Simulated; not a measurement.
An unnamed-code run. Input:

Unnamed-code input:
```yaml
crystal:
  lattice:
    - [3.7806513682, 0.0, 0.0]
    - [0.0, 3.7806513682, 0.0]
    - [0.0, 0.0, 3.7806513682]
  atoms:
    - { symbol: Cu, position: [0.0, 0.5, 0.5] }
    - { symbol: Cu, position: [0.5, 0.5, 0.0] }
    - { symbol: Cu, position: [0.5, 0.0, 0.5] }
    - { symbol: Au, position: [0.0, 0.0, 0.0] }
kpoints:
  mp_grid: { grid: [11, 11, 11] }
basis: { xc_grid: 2 }
hamiltonian:
  xc: pbe
  pseudopotentials: { kind: paw }
scf:
  occupations: { method: gaussian, width: 0.1 }
relax:
  f_tol: 0.01
  max_steps: 60
  cell: { stress_tol: 0.015 }
output: { eigenvalues: true }
```

Output (shortened):

```
Relaxation: its limit of steps is 60 (relax.max_steps)
Pseudopotentials: kind: paw
Pseudopotential: Cu, paw, valence charge 19
Pseudopotential: Au, paw, valence charge 19
Functional definition: PBE
Crystal: 4 atoms, lattice volume = 54.038 Å³
Basis set: ecut = 420 eV, 1021 PW (Γ), exchange–correlation on 54×54×54 points (8 copies of the dense FFT grid, shifted against one another)
Bands: 46, of which v1, the nominal top of the filled ones, is band 38 counted from 1 (37 counted from 0)
Symmetry: 48 space group operations
Space group: Pm-3m (ITA 221), of the structure as read, at distance tolerance 3.8e-5 Å
k-points: 56 of 1331
Initial wavefunctions: pseudopotential atomic-orbital guess
Eigensolver: davidson
Functional: x = pbe(κ = 0.804, μ = 0.2195149727645171), c = pbe(β = 0.06672455060314922)
all-band conjugate gradients solve this SCF's bands
SCF 1 converged in 7 iterations: F = -33025.018504 eV  dr2 = 1.92e-8
relax step   1: F+E_penalty+E_count = -33025.01850355 eV  Δ(F+E_penalty+E_count) = +0.000e0 eV  max|allowed force component| = 0.0 eV/Å  Δτ_max = 0.0000 Å  P = +0.023 GPa  Ω = 54.038 Å³  (7 SCF iters, dr2 threshold 1.00e-7 eV, accepted)
density extrapolation: transplant  |δρ|_rms = 5.640e-2 e/Å³  SAD shift = 4.228e-4 e/Å³
Crystal: 4 atoms, lattice volume = 54.046 Å³
Initial density: handed on by an earlier stage of this run
Initial wavefunctions: those handed on with the density
SCF 2 converged in 6 iterations: F = -33025.018499 eV  dr2 = 2.80e-11
relax step   2: F+E_penalty+E_count = -33025.01849940 eV  Δ(F+E_penalty+E_count) = +4.148e-6 eV  max|allowed force component| = 0.0 eV/Å  Δτ_max = 0.0000 Å  P = +0.003 GPa  Ω = 54.046 Å³  energy of the carried Pulay correction = -4.781e-6 eV  (6 SCF iters, …
Crystal: 4 atoms, lattice volume = 54.046 Å³
Initial wavefunctions: pseudopotential atomic-orbital guess (no wavefunctions were taken with the density)
SCF 3 converged in 9 iterations: F = -33025.018499 eV  dr2 = 8.62e-16
relax step   3: F+E_penalty+E_count = -33025.01849940 eV  Δ(F+E_penalty+E_count) = -7.276e-12 eV  max|allowed force component| = 0.0 eV/Å  Δτ_max = 0.0000 Å  P = +0.003 GPa  Ω = 54.046 Å³  stress off target by 2.64e-3 GPa  SCF on the basis re-selected at this …
SCF converged after 9 iterations
Stability not checked: this state was not tested for a lower state beside it, because too few of the mixer's solves of this state at the end of the SCF gave a …
Free energy (F): -33025.018499 eV
Harris-Foulkes:  -33025.018499 eV  (|F-HF|=7.28e-12)
Internal energy: -33025.012131 eV  (E = F + TS)
E sigma→0 (E₀):  -33025.015315 eV
Entropy (-TS):   -0.006369 eV (-1.592 meV/atom)
Fermi energy:    17.475122 eV
--- Per-component energies (eV) ---
  E_band       = -1303.020115
  E_kinetic    = 1503.028594
  E_local      = -14241.270044  (includes V_loc(G=0)·N_el)
  E_nonlocal   = 1251.028104
  E_hartree    = 6267.724401
  E_xc         = -495.671015
  E_vxc        = -620.620677  (∫ρ·V_xc dr)
  E_paw        = -14702.395855  (= ΣΔE_a)
  E_vpaw       = -1730.637056  (= ΣTr[D̂ρ^β])
  E_aug_tail   = 0.002166  (compensation charges beyond the density's cutoff)
  E_ewald      = -12607.458481
  E_smearing   = -0.006369  (= −TS)
  E_closure    =  0.000000  (closes the sum)
  Σ components = -33025.018499   (vs F -33025.018499, Δ=0.00e0)
--- Forces (eV/Å), atoms counted from 1 ---
  atom   1  Cu     0.00000000     0.00000000     0.00000000
  atom   2  Cu     0.00000000     0.00000000     0.00000000
  atom   3  Cu     0.00000000     0.00000000     0.00000000
  atom   4  Au     0.00000000     0.00000000     0.00000000
  max |Σ_I F_I| component: 0.0 eV/Å
--- Stress (GPa, compression-positive) ---
        0.002639       0.000000       0.000000
        0.000000       0.002639       0.000000
        0.000000       0.000000       0.002639
  P = ⅓ Tr σ = 0.0026 GPa (0.026 kbar)
  The stress holds the Pulay correction. Without it, at fixed plane waves, as pw.x and ABINIT print it: P = -0.0947 GPa
  The stress includes an estimate of the error left by incomplete SCF convergence (largest component  0.0000 GPa; it does not cover the PAW one-centre terms).
--- Band table (eV; the first three rows and the last of 56) ---
  k-point 0: bands = ["-94.8965", "-94.8894", "-94.8894", "-88.4943", "-52.2953", "-52.2953", "-52.2953", "-52.2689", "-52.2689", "-52.2689", "-52.2525", "-52.2525", "-52.2525", "-39.9140", "-39.9140", "-39.9140", "7.9939", "11.2408", "11.2408", "12.0410", …
  k-point 1: bands = ["-94.8964", "-94.8895", "-94.8894", "-88.4943", "-52.2948", "-52.2948", "-52.2944", "-52.2691", "-52.2691", "-52.2690", "-52.2534", "-52.2529", "-52.2529", "-39.9143", "-39.9140", "-39.9140", "8.0918", "11.2771", "11.2871", "12.0605", …
  k-point 2: bands = ["-94.8960", "-94.8899", "-94.8894", "-88.4942", "-52.2934", "-52.2934", "-52.2919", "-52.2694", "-52.2694", "-52.2690", "-52.2559", "-52.2539", "-52.2539", "-39.9151", "-39.9140", "-39.9140", "8.3803", "11.3782", "11.4082", "12.1150", …
  k-point 55: bands = ["-94.8919", "-94.8917", "-94.8917", "-88.4942", "-52.3080", "-52.2898", "-52.2898", "-52.2898", "-52.2559", "-52.2559", "-52.2544", "-52.2544", "-52.2544", "-39.9166", "-39.9166", "-39.9166", "11.1792", "11.2067", "11.2067", "12.2919", …
  band table: 46 of 46 bands, residual norms ≤ 1.0e-3 eV
--- Relaxed structure (2 steps of the walk, 2 accepted, 1 SCFs on fresh bases) ---
  F+E_penalty+E_count = -33025.01849940 eV   max|allowed force component| = 0.0 eV/Å   (the final SCF, on the basis selected at the relaxed cell)
to start a new deck from the relaxed geometry:
  cell:  # Å, volume = 54.0460 Å³
    - [3.7808350128887662, 0.0, 0.0]
    - [0.0, 3.7808350128887662, 0.0]
    - [0.0, 0.0, 3.7808350128887662]
  atoms:
    - { symbol: Cu, position: [0.0, 0.5000000000000001, 0.5000000000000001] }
    - { symbol: Cu, position: [0.5000000000000001, 0.5000000000000001, 0.0] }
    - { symbol: Cu, position: [0.5000000000000001, 0.0, 0.5000000000000001] }
    - { symbol: Au, position: [0.0, 0.0, 0.0] }
```

Cost: roughly 24 core-seconds on shared cores.

The PBE relaxation kept the symmetry of its start. The run is not spin-polarised. Scalar-relativistic: spin–orbit coupling is off unless named, which matters more the heavier the elements.

Potentials: the later of the program's two PAW sets.

The unnamed code is a plane-wave DFT program.
